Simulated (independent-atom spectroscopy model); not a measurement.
## X-ray reflectivity of ZrN / InSb / TaN / InP

Simulated: specular X-ray reflectivity by Parratt recursion with Névot-Croce roughness and Henke factors; no beam divergence or background; θ is the grazing angle of incidence, not 2θ. Photon energy 17479.3 eV; layers from the top.

| layer | density (g/cm³) | thickness (nm) | roughness of its top (nm) |
| --- | --- | --- | --- |
| ZrN | 6.77 | 13.6 | 0.7 |
| InSb | 4.93 | 21.7 | 0.75 |
| TaN | 13.63 | 40.8 | 0.92 |
| InP | 4.81 | substrate | 0.22 |

(θ (°), log₁₀ R): (0.060, 0.00), (0.070, -0.01), (0.080, -0.01), (0.090, -0.01), (0.100, -0.01), (0.110, -0.01), (0.120, -0.01), (0.130, -0.02), (0.140, -0.04), (0.150, -0.34), (0.160, -0.06), (0.170, -0.15), (0.180, -0.81), (0.190, -0.19), (0.200, -0.25), (0.210, -0.51), (0.220, -0.48), (0.230, -0.61), (0.240, -1.19), (0.250, -1.78), (0.260, -1.20), (0.270, -1.23), (0.280, -1.17), (0.290, -1.97), (0.300, -3.73), (0.310, -2.08), (0.320, -1.64), (0.330, -2.22), (0.340, -2.36), (0.350, -2.56), (0.360, -2.09), (0.370, -2.41), (0.380, -2.18), (0.390, -2.28), (0.400, -3.53), (0.410, -2.76), (0.420, -3.09), (0.430, -2.27), (0.440, -2.53), (0.450, -5.80), (0.460, -3.63), (0.470, -3.18), (0.480, -2.62), (0.490, -3.26), (0.500, -3.62), (0.510, -3.55), (0.520, -3.25), (0.530, -2.81), (0.540, -3.60), (0.550, -3.31)

The reflectivity stays below one half from 0.21° on. Away from its ends the grid shows 13 minima deeper than 0.02 in log₁₀ R, and log₁₀ R is -3.3 at 0.55°. Above the critical angle this step would barely resolve the fastest fringes.
